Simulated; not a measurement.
The relaxed structure here is a generated cell of Rh: the first start was made by placing the elements on the sites of a structure type, and the end was not matched to a known phase here, so it may be hypothetical. Known forms of Rh include space group No. 225.

A relaxed structure of Rh. Computed with r2SCAN (plane waves to 500 eV, PAW, scalar-relativistic).

```
CELL_PARAMETERS angstrom
     -2.36948     3.48631     2.57893
      2.36948    -3.48631     2.57893
      2.36948     3.48631    -2.57893
ATOMIC_POSITIONS crystal
  Rh 0.75000 0.75000 0.00000
  Rh 0.25000 0.25000 0.00000
  Rh 0.17261 0.58307 0.75568
  Rh 0.67261 0.91693 0.58954
  Rh 0.32739 0.08307 0.41046
  Rh 0.82739 0.41693 0.24432
```

Problem. Determine the symmetry and give the standard cell with its independent sites.

Solution. Space group Ibam (No. 72); a = 4.739 Å, b = 6.973 Å, c = 5.158 Å, α = β = γ = 90.00°

```tsv
atom	site	symmetry	x	y	z
Rh	4a	222	0.0000	0.0000	0.2500
Rh	8j	..m	0.0831	0.3274	0.0000
```

Problem. Give the shortest distances between elements (the closest pairs, up to four, under 3.6 Å).

Solution. Rh–Rh 2.53 Å.

- Volume per atom = 14.20 Å³
- Band gap = no gap (metallic)
- Density of states at the Fermi level = about 1.2 states/eV/atom (0.05 eV Fermi–Dirac broadening, 13×13×13 k-mesh)

No spin polarisation in the result.

The run could not lose the symmetry of its start, so the end can be a saddle point.

It was reached from a disturbed copy of a P6/mmm (No. 191) cell, against which it lies -0.05 eV/atom.
